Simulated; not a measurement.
Rb$_{2}$TlAgF$_{6}$ in space group Fm-3m (No. 225; Rb on 8c, Tl on 4a, Ag on 4b, F on 24e) under volume change, DFT-r²SCAN with PAW potentials, atoms relaxed at each volume in a fixed cubic cell.

```
V (Å³/atom)  E − E(relaxed) (meV/atom)  P (GPa)  gap on the k-mesh (eV)
-----------  -------------------------  -------  ----------------------
16.791                            28.8     6.18                    0.63
17.345                            11.9     3.70                    0.70
17.898                             2.8     1.66                    0.79
18.452                             0.0     0.01                    0.89
19.005                             2.4    -1.34                    0.99
19.559                             9.0    -2.42                    1.10
20.112                            18.9    -3.29                    1.22
```

Task: What does a third-order Birch–Murnaghan fit give for V₀, B₀ and B′?

Result: V₀ = 18.46 Å³/atom, B₀ = 49.5 GPa, B′ = 5.9.

Task: How does the gap respond to pressure near equilibrium?

Result: dE_g/d ln V ≈ 3.4 eV, so dE_g/dP = −(dE_g/d ln V)/B₀ ≈ -68 meV/GPa (for the gap sampled on this mesh).

The workflow started from a Materials Project entry (that database holds measured and hypothetical structures alike); the Crystallography Open Database copy checked does not list it. Whether it is the stable phase at ambient conditions was not checked. The r²SCAN relaxation kept the symmetry of its start; its stability against distortions is not shown here. No spin polarisation was allowed. Spin–orbit coupling is left out wherever it is not named.

Potentials: the later of the program's two PAW sets.
